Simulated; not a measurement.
A run. Input:

Input:
```yaml
crystal:
  lattice:
    - [3.3191535573, 0.0, 0.0]
    - [-1.6595767787, 2.8744712997, 0.0]
    - [0.0, 0.0, 5.1721743898]
  atoms:
    - { symbol: Sc, position: [0.3333333333, 0.6666666667, 0.75] }
    - { symbol: Sc, position: [0.6666666667, 0.3333333333, 0.25] }
kpoints:
  mp_grid: { grid: [14, 14, 8] }
  band_path:
    path:
      - [[0.0, 0.0, 0.0], [0.5, 0.0, 0.0], [0.3333333333, 0.3333333333, 0.0], [0.0, 0.0, 0.0], [0.0, 0.0, 0.5], [0.5, 0.0, 0.5], [0.3333333333, 0.3333333333, 0.5], [0.0, 0.0, 0.5]]  # Γ-M-K-Γ-A-L-H-A
      - [[0.5, 0.0, 0.5], [0.5, 0.0, 0.0]]  # L-M
      - [[0.3333333333, 0.3333333333, 0.5], [0.3333333333, 0.3333333333, 0.0]]  # H-K
    npoints: 12
hamiltonian:
  xc: r2scan
  dispersion: d4
  pseudopotentials: { kind: paw }
scf:
  n_extra_bands: 8
  convergence: { dr2_threshold: 0.0000000001 }
  occupations: { method: gaussian, width: 0.1 }
checkpoint: { write: metal.run }
output:
  forces: true
  stress: true
  eigenvalues: true
  cutoff_correction: 700 eV
  dos:
    e_range: [-15.0, 12.0]
    de: 0.05
    nscf_kmesh: { grid: [22, 22, 12] }
    projected: { site_lists: { cell: [Sc] } }
```

Output (shortened):

```
Pseudopotential: Sc, paw, valence charge 11
Functional definition: r2SCAN
Crystal: 2 atoms, lattice volume = 49.347 Å³
Basis set: ecut = 500 eV, 1243 PW (Γ), exchange–correlation on 100×100×160 points (64 copies of the dense FFT grid, shifted against one another)
Bands: 19, of which v1, the nominal top of the filled ones, is band 11 counted from 1 (10 counted from 0)
Symmetry: 24 space group operations
Space group: P63/mmc (ITA 194), of the structure as read, at distance tolerance 3.7e-5 Å
k-points: 120 of 1568
SCF iter   1: F=—  HF=-4281.299308 eV  |F-HF|=—  |Δ(HF+E_count)|=         —  Δρ=1.10e-2  dr2=6.01e-2  dr2_τ=5.23e-3  ethr=1.77e-3  ⟨swp⟩=4.2  Hψ=10033  notcnv=0
preconditioner: auto → none
SCF iter   2: F=—  HF=-4281.329467 eV  |F-HF|=—  |Δ(HF+E_count)|=   3.02e-2  Δρ=4.91e-3  dr2=1.39e-2  dr2_τ=3.88e-4  ethr=2.73e-4  ⟨swp⟩=3.0  Hψ=5004  notcnv=0  defer=240
SCF iter   3: F=—  HF=-4281.326737 eV  |F-HF|=—  |Δ(HF+E_count)|=   2.73e-3  Δρ=7.13e-4  dr2=1.38e-4  dr2_τ=4.51e-5  ethr=6.31e-5  ⟨swp⟩=2.8  Hψ=3945  notcnv=0  defer=240
SCF iter   4: F=—  HF=-4281.326909 eV  |F-HF|=—  |Δ(HF+E_count)|=   1.72e-4  Δρ=1.76e-4  dr2=7.99e-6  dr2_τ=7.85e-7  ethr=6.27e-7  ⟨swp⟩=2.3  Hψ=3240  notcnv=0  defer=240
SCF iter   5: F=—  HF=-4281.326919 eV  |F-HF|=—  |Δ(HF+E_count)|=   9.84e-6  Δρ=3.14e-5  dr2=2.03e-7  dr2_τ=2.81e-8  ethr=3.63e-8  ⟨swp⟩=3.0  Hψ=3211  notcnv=0  defer=240
SCF iter   6: F=—  HF=-4281.326920 eV  |F-HF|=—  |Δ(HF+E_count)|=   1.13e-6  Δρ=3.85e-6  dr2=7.22e-9  dr2_τ=4.71e-10  ethr=9.24e-10  ⟨swp⟩=3.0  Hψ=3216  notcnv=0  defer=240
SCF iter   7: F=-4281.326920 eV  HF=-4281.326920 eV  |F-HF|=7.28e-12  |Δ(HF+E_count)|=   2.18e-9  Δρ=2.44e-7  dr2=3.81e-11  dr2_τ=3.53e-12  ethr=1.00e-12  ⟨swp⟩=6.7  Hψ=9927  notcnv=0
SCF 1 converged in 7 iterations: F = -4281.326920 eV  dr2 = 3.81e-11
NSCF: frozen V_eff on 111 k-points
NSCF: frozen V_eff on 364 k-points
SCF converged after 7 iterations
Free energy (F): -4281.326920 eV
Harris-Foulkes:  -4281.326920 eV  (|F-HF|=7.28e-12)
Internal energy: -4281.306842 eV  (E = F + TS)
E sigma→0 (E₀):  -4281.316881 eV
Entropy (-TS):   -0.020078 eV (-10.039 meV/atom)
Estimated correction to a cutoff of 700 eV: -0.005914 eV
Fermi energy:    9.269446 eV
--- Per-component energies (eV) ---
  E_band       = -360.059357
  E_kinetic    = 520.163970
  E_local      = -1680.226711  (includes V_loc(G=0)·N_el)
  E_nonlocal   = 163.690094
  E_hartree    = 571.337399
  E_xc         = -199.749429
  E_vxc        = -282.312464  (∫ρ·V_xc dr)
  E_paw        = -1927.852873  (= ΣΔE_a)
  E_vpaw       = -242.662569  (= ΣTr[D̂ρ^β])
  E_aug_tail   = 0.000010  (compensation charges beyond the density's cutoff)
  E_vtau       = 18.613270  (kinetic-family band-sum trace: ∫τ·v_τ [+ j·A + Jᵃ·Aᵃ] dr)
  E_ewald      = -1728.016492
  E_disp       = -0.175827  (pairwise vdW)
  E_core_change = -0.476984  (= ΣΔE_core)
  E_smearing   = -0.020078  (= −TS)
  E_closure    = 0.000000  (closes the sum)
  Σ components = -4281.326920   (vs F -4281.326920, Δ=0.00e0)
  [band-id]    e_kinetic+e_local+e_nonlocal+2·e_hartree+e_vxc+e_vpaw+e_augmentation_tail+e_vtau = -360.059601   (vs E_band -360.059357, Δ=-2.45e-4)
--- Forces (eV/Å), atoms counted from 1 ---
  atom   1  Sc     0.00000000     0.00000000     0.00000000
  atom   2  Sc     0.00000000     0.00000000     0.00000000
  max |Σ_I F_I| component: 2.78e-17 eV/Å
--- Stress (GPa, compression-positive) ---
       -0.004608       0.000000       0.000000
        0.000000      -0.004608       0.000000
        0.000000       0.000000       0.001201
  P = ⅓ Tr σ = -0.0027 GPa (-0.027 kbar)
--- Band table (eV; the first three rows and the last of 120) ---
  k-point 0: bands = ["-42.2848", "-42.2119", "-20.1288", "-19.7706", "-19.7706", "-19.7036", "-19.7036", "-19.6817", "3.7858", "7.5850", "9.7275", "11.0695", "11.0695", "11.3474", "11.5519", "11.5519", "11.8498", "11.8498", "13.2034"]
  k-point 1: bands = ["-42.2820", "-42.2147", "-20.1124", "-19.7680", "-19.7680", "-19.7062", "-19.7062", "-19.6994", "3.8966", "7.3981", "9.7309", "11.0144", "11.0144", "11.2694", "11.4818", "11.4818", "11.9824", "11.9824", "13.2190"]
  k-point 2: bands = ["-42.2742", "-42.2226", "-20.0654", "-19.7608", "-19.7608", "-19.7493", "-19.7135", "-19.7135", "4.2218", "6.8753", "9.8168", "10.9364", "10.9364", "11.0493", "11.3150", "11.3150", "12.2803", "12.2803", "13.2201"]
  k-point 119: bands = ["-42.2111", "-42.2111", "-20.0354", "-20.0354", "-19.9146", "-19.9146", "-19.7540", "-19.7540", "8.6887", "8.6887", "9.3285", "9.3285", "9.5218", "9.5218", "11.9073", "11.9073", "13.1761", "13.1761", "15.1882"]
```

Cost: about 46 core-seconds (a rough figure) on shared cores.

Space group P6_3/mmc (hcp (Mg type)). The r²SCAN+D4 relaxation kept the symmetry of its start. The run is not spin-polarised. The pairwise dispersion correction was not fitted to metals.

Potentials: the later of the program's two PAW sets.

The program is a plane-wave DFT code.
